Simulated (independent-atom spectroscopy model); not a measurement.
**Angle-resolved photoemission from 2.3 nm Al₂O₃ on Si**

Model calculation of the angle-resolved photoelectron peak ratio of a uniform film on a substrate, with effective attenuation lengths from TPP-2M inelastic mean free paths (nominal band gaps) corrected for elastic scattering by the single-scattering albedo, Dirac-Hartree-Slater cross sections, magic-angle geometry in the dipole approximation. Angles are from the surface normal. Film Al₂O₃ (3.78 g/cm³) on Si (2.33 g/cm³), photon energy 1486.7 eV, peaks O 1s (film) and Si 2s (substrate).

Attenuation lengths: 2.09 nm for the film peak in the film, 2.80 nm for the substrate peak in the film and 2.75 nm in the substrate.

The ratio is R = R∞·[1 − exp(−d/(L_f cos θ))]/exp(−d/(L_s cos θ)), with L_f and L_s the first two lengths and R∞ = 3.110 the ratio of the bulk signals, which holds the third.

```
emission angle (°)  film/substrate ratio
                 0                  4.72
                10                  4.82
                20                  5.14
                30                  5.77
                40                  6.92
                45                  7.84
                50                  9.14
                55                  11.1
```
